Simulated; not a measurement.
Problem. Sc$_{2}$Si$_{2}$O$_{7}$ in space group C2/m (No. 12; Pearson symbol mS22) is relaxed with DFT-r²SCAN with PAW potentials. What lattice parameters of the conventional cell result?

Solution. a = 6.514 Å, b = 8.499 Å, c = 4.688 Å, β = 102.8°.

Problem. Give the free coordinates with the occupied sites.

Solution. In one choice of origin and axes:

```csv
atom,site,symmetry,x,y,z
Sc,4g,2,0.0000,0.3097,0.0000
Si,4i,m,0.2240,0.0000,0.4080
O,8j,1,0.2360,0.1575,0.2132
O,2c,2/m,0.5000,0.5000,0.5000
O,4i,m,0.1061,0.5000,0.2795
```

Problem. Is it a metal or does it have a gap at this level?

Solution. A gap of 4.95 eV, indirect.

The first step of the workflow began from a Materials Project structure, measured or hypothetical; the Crystallography Open Database files this formula in space group No. 12, but the cells were not matched. Its standing as an ambient phase is unchecked. The r²SCAN relaxation kept the symmetry of its start; whether a distortion lowers the energy is not shown. No spin polarisation was allowed.

Potentials: the later of the program's two PAW sets.
